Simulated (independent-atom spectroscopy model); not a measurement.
X-ray fluorescence of RbLaS₂

Material: RbLaS₂, density 3.922 g/cm³ (from a cell in the Crystallography Open Database). Calculated with the Sherman equation for a thick sample under monochromatic light: primary fluorescence only, ideal detector. Only a fixed set of main lines is modelled (Kα, Kβ; from Sc Lℓ, Lη, Lα, Lβ1-4,6,15, Lγ1-3; from Gd Mα and Mβ, which are rough), and Siegbahn partners within 80 eV are merged at their weighted mean. Lines under 1 keV or 0.3 % are left out.

Conditions: 59.54 keV photons, incidence 45°, take-off 45° from the surface.

```
energy (keV)  assignment  relative intensity  depth (μm)
       4.649    La Lα1,2                0.44         4.7
      13.375    Rb Kα1,2                 5.6          29
      14.958    Rb Kβ1,3                 1.1          38
      33.034      La Kα2                53.3         130
      33.442      La Kα1               100.0         130
      37.720      La Kβ3                12.2         160
      37.801      La Kβ1                23.7         160
      38.728      La Kβ2                 8.0         160
```

The depth is the 1/e sampling depth of each line in this geometry.

No peak is listed for S: its lines are not excited, lie outside the range or fall under the cut.
